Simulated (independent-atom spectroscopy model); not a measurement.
# X-ray reflectivity of Si / SiC / GaAs

Model calculation of the specular X-ray reflectivity by Parratt recursion with Névot-Croce roughness and Henke factors; no beam divergence or background; θ is the grazing angle of incidence, not 2θ. Photon energy 8047.8 eV; layers from the top.

```csv
layer,density (g/cm³),thickness (nm),roughness of its top (nm)
Si,2.01,6.84,0.83
SiC,2.77,5,0.63
GaAs,5.32,substrate,0.41
```

```csv
θ (°),log₁₀ R
0.1,-0.01
0.15,-0.02
0.2,-0.03
0.25,-0.05
0.3,-0.22
0.35,-1.49
0.4,-1.70
0.45,-1.98
0.5,-2.43
0.55,-3.27
0.6,-4.38
0.65,-3.23
0.7,-2.97
0.75,-2.95
0.8,-3.09
0.85,-3.37
0.9,-3.81
0.95,-4.36
1,-4.33
1.05,-4.07
1.1,-3.98
1.15,-4.06
1.2,-4.28
1.25,-4.70
1.3,-5.46
1.35,-5.71
1.4,-5.12
1.45,-4.90
1.5,-4.88
1.55,-4.99
1.6,-5.18
1.65,-5.38
1.7,-5.44
1.75,-5.39
1.8,-5.34
1.85,-5.36
1.9,-5.46
1.95,-5.63
2,-5.85
2.05,-6.06
2.1,-6.17
2.15,-6.19
2.2,-6.21
2.25,-6.26
2.3,-6.34
2.35,-6.43
2.4,-6.50
2.45,-6.53
2.5,-6.55
2.55,-6.57
```

The reflectivity stays below one half from 0.35° on. Away from its ends the grid shows 4 minima deeper than 0.02 in log₁₀ R, and log₁₀ R is -6.6 at 2.55°.
